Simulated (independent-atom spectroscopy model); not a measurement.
**Ion backscattering of CeCu₂Ge₂**

Material: CeCu₂Ge₂, density 7.828 g/cm³ (from a DFT-relaxed cell). Simulated ion backscattering from a thin film (Rutherford cross sections with L'Ecuyer screening, mean atomic weights, no energy loss or resonances); ideal resolution, and atoms about as light as the ion give no peak.

Conditions: 2 MeV ⁷Li ions, scattering angle 170°.

| energy (keV) | assignment | relative intensity | kinematic factor | cross section (b/sr) |
| --- | --- | --- | --- | --- |
| 1288 | Cu | 49.6 | 0.6440 | 2.41 |
| 1361 | Ge | 60.6 | 0.6807 | 2.95 |
| 1639 | Ce | 100.0 | 0.8196 | 9.74 |

Q: How do the shares of the listed intensity compare with the atomic fractions?

A: Ce: 47.6 % of the intensity, 20.0 % of the atoms; Ge: 28.8 % of the intensity, 40.0 % of the atoms; Cu: 23.6 % of the intensity, 40.0 % of the atoms. The Rutherford cross section grows roughly as Z².
